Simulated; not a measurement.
The relaxed structure here is a generated cell of BP: the first start was made by placing the elements on the sites of a structure type, and the end was not matched to a known phase here, so it may be hypothetical. Known forms of BP include space group No. 216.

The end point of a relaxation of BP. Level of theory: PBEsol (plane waves to 420 eV, PAW, scalar-relativistic).

```cif
data_B4P4
_chemical_formula_sum 'B4 P4'
_space_group_name_H-M_alt 'P 1'
_space_group_IT_number 1
_cell_length_a 4.22912
_cell_length_b 4.22912
_cell_length_c 5.17392
_cell_angle_alpha 90.000
_cell_angle_beta 90.000
_cell_angle_gamma 90.000
loop_
_space_group_symop_operation_xyz
  'x, y, z'
loop_
_atom_site_label
_atom_site_type_symbol
_atom_site_fract_x
_atom_site_fract_y
_atom_site_fract_z
_atom_site_occupancy
B1 B 0.14792 0.14792 0.50000 1
B2 B 0.85208 0.85208 0.50000 1
B3 B 0.64792 0.35208 0.00000 1
B4 B 0.35208 0.64792 0.00000 1
P1 P 0.50000 0.00000 0.75000 1
P2 P 0.00000 0.50000 0.75000 1
P3 P 0.50000 0.00000 0.25000 1
P4 P 0.00000 0.50000 0.25000 1
```

Question: Determine the symmetry and give the standard cell with its independent sites.

Answer: Space group P4₂/mnm (No. 136); a = b = 4.229 Å, c = 5.174 Å, α = β = γ = 90.00°

| atom | site | symmetry | x | y | z |
|---|---|---|---|---|---|
| B | 4g | m.2m | 0.1479 | 0.1479 | 0.5000 |
| P | 4d | -4.. | 0.0000 | 0.5000 | 0.2500 |

Question: Give the shortest distances between elements (the closest pairs, up to four, under 3.6 Å).

Answer: B–B 1.77 Å; B–P 2.07 Å; P–P 2.59 Å.

```json
{
  "volume_per_atom": "11.57 Å³",
  "band_gap": "zero (metallic)",
  "Density of states at the Fermi level": "about 0.28 states/eV/atom (0.05 eV Fermi–Dirac broadening, 11×11×9 k-mesh)"
}
```

No spin polarisation in the result.

The run could not lose the symmetry of its start: the end is stationary, and may be a saddle point rather than a minimum.

It was reached from a disturbed copy of a P4₂/mmc (No. 131) cell, against which it lies -0.22 eV/atom.
